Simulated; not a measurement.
## What DFT gives for Sc₃Al

```
CELL_PARAMETERS angstrom
6.14599 -0.09315 -0.08348
-3.15367 5.25539 -0.01373
-0.06739 -0.05170 4.94264
ATOMIC_POSITIONS crystal
Sc 0.83077 0.16067 0.26879
Sc 0.67852 0.83828 0.72493
Sc 0.81869 0.68249 0.23949
Sc 0.18923 0.81618 0.73018
Sc 0.35351 0.17412 0.21800
Sc 0.15560 0.34920 0.72154
Al 0.36936 0.68512 0.22751
Al 0.66467 0.31450 0.76867
```

Level: PBE, no spin polarisation; 420 eV; 4×4×4 Γ-centred mesh; cold occupations (width 0.0108 eV); the program, fixed geometry.

(1) Is it stable against the elements?

(2) How is the charge shared?

(3) What does the stress say?

(4) Where is the largest force?

(5) What do density and ELF say about some of the short contacts?

(6) Metal or insulator?

Origin: a cell with some sites substituted, so it need not be a known compound. Caveats: many states at the Fermi level without spin polarisation, so a magnetic state may lie lower; the k mesh is coarse if the cell is a metal; atoms or cell far from equilibrium.

Results:

(1) -0.11 eV an atom against the elements' usual phases (free molecules for gases, crystals otherwise, with no correction for O₂ or N₂), so it is bound against them; other compounds may still compete. Relaxing would lower it.

(2) Bader charges in e: Sc +0.46 to +0.82, Al -2.08. In the mean Sc gives up most and Al takes most.

(3) The pressure is 8.6 GPa (compression positive), so with the atoms held at these fractions the cell would first expand; the forces are large, so a full relaxation may end otherwise. The principal stresses 6.4, 8.1, 11.4 GPa differ, so its shape would change too.

(4) The largest is on Sc3: 1.89 eV/Å, components (1.61, -0.95, -0.24). It makes 150° with the line to a nearest neighbour, Al7 at 2.77 Å, pointing away from it.

(5) Sc–Sc at 2.76 Å: least valence density 0.14 e/Å³ and ELF 0.06 there. Both are smooth PAW fields, read partly inside the augmentation spheres.

(6) It is a metal, with about 11 states/eV a cell as the mean within 0.25 eV of the Fermi level, mostly Sc d (85 %).

Time and hardware: the run behind this (8 atoms in its input) took 37 s on 2 threads (processor not recorded). The program was a development build.
